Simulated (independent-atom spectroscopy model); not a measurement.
**Ion backscattering of La₈Ni₄O₁₇**

Material: La₈Ni₄O₁₇, density 6.943 g/cm³ (from a DFT-relaxed cell). Calculated for a thin film: kinematic factor at the mean atomic weight, Rutherford cross section in the laboratory frame with L'Ecuyer screening, area = atoms × cross section. Energy loss, isotope splitting and nuclear resonances are left out, resolution is ideal, and atoms about as light as the ion give no peak.

Conditions: 3 MeV ⁷Li ions, scattering angle 170°.

```csv
energy (keV),assignment,relative intensity,kinematic factor,cross section (b/sr)
463,O,2.8,0.1544,0.0552
1862,Ni,11.9,0.6208,0.998
2455,La,100.0,0.8182,4.21
```

Q: How do the shares of the listed intensity compare with the atomic fractions?

A: La: 87.2 % of the intensity, 27.6 % of the atoms; Ni: 10.3 % of the intensity, 13.8 % of the atoms; O: 2.4 % of the intensity, 58.6 % of the atoms. The Rutherford cross section grows roughly as Z².
